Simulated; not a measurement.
Here is the system:

Ga₂W:
```cif
data_Ga16W8
_chemical_formula_sum 'Ga16 W8'
_space_group_name_H-M_alt 'Fddd :1'
_space_group_IT_number 70
_space_group_name_Hall 'F 2 2 -1d'
_cell_length_a 4.94975
_cell_length_b 8.29441
_cell_length_c 8.72537
_cell_angle_alpha 90.000
_cell_angle_beta 90.000
_cell_angle_gamma 90.000
loop_
_atom_site_label
_atom_site_type_symbol
_atom_site_symmetry_multiplicity
_atom_site_Wyckoff_symbol
_atom_site_fract_x
_atom_site_fract_y
_atom_site_fract_z
_atom_site_occupancy
Ga1 Ga 16 f 0.00000 0.16593 0.00000 1
W1 W 8 b 0.50000 0.50000 0.50000 1
```
(The calculation used a cell of 6 atoms; values per cell refer to that cell.)

This is the PBEsol-relaxed structure.

Task: All from DFT-PBEsol with PAW potentials, unless another level is named. Predict the formation energy from the elements (no fitted shifts).

Result: 0.023 eV/atom.

Task: And the density of states at the Fermi level?

Result: 0.35 states/eV per atom (mean over ±0.08 eV).

The start of the workflow was typed in or built on a structure type; neither database checked (COD, Materials Project) lists it. Its standing as an ambient phase is unchecked. The PBEsol relaxation kept the symmetry of its start; whether a distortion lowers the energy is not shown. The run is not spin-polarised. The references are the lowest solids computed at this level, not always the standard phases. Spin–orbit coupling is left out wherever it is not named.

Potentials: the earlier of the program's two PAW sets. The files were generated under PBE; for other functionals the program regenerates the frozen cores, and for LDA and PBEsol the local potential too.
